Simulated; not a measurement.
Ti5C and its competing phases

Computed with DFT PBE, scalar-relativistic, plane waves, PAW. Settings: cutoff 420 eV, Γ-centred meshes spaced at most about 0.3 Å⁻¹, and about 0.25 Å⁻¹ or finer for metals (2π included), Gaussian smearing. No spin polarisation.

Energies over the elements count from the elements' standard structures at the same level, with no fitted energy shifts.

These are static total energies at zero pressure. The reference form of C is held partly by dispersion forces, which this level lacks.

The competitors are the elements and 4 reference phases of this chemical system (from databases or known types: Ti2C, Ti3C2, Ti8C5, TiC), relaxed at the same level; other known phases may be missing.

The candidate was reached from: random cell.

```yaml
crystal:
  lattice:
    - [4.51693, 0.00000, 0.00000]
    - [-2.25847, 3.91178, 0.00000]
    - [0.00000, 0.00000, 4.92350]
  atoms:
    - { symbol: Ti, position: [0.33333, 0.66667, 0.75040] }
    - { symbol: Ti, position: [0.66667, 0.33333, 0.75040] }
    - { symbol: Ti, position: [0.66667, 0.33333, 0.24960] }
    - { symbol: Ti, position: [0.33333, 0.66667, 0.24960] }
    - { symbol: Ti, position: [0.00000, 0.00000, 0.00000] }
    - { symbol: C, position: [0.00000, 0.00000, 0.50000] }
```

The lowest competing mixture at this composition:

| phase | space group | source | share of atoms | ΔE_f (eV/atom) |
| --- | --- | --- | --- | --- |
| Ti | - | element | 0.5000 | -0.0055 |
| Ti2C | Fd-3m (No. 227) | Materials Project | 0.5000 | -0.664 |

The lowest database cell of Ti (-0.0055) lies slightly below the reference, hence the non-zero entry.

Task: What are the hull's energy here, the candidate's formation energy and its margin?

Result: The hull lies at -0.335 eV/atom, the weighted sum of the last column. The candidate has 0.602 eV/atom, which is 0.94 eV/atom above it. The candidate matches no cell in the subsets of the Crystallography Open Database and the Materials Project at hand. A phase this far over the hull is unlikely to be made.
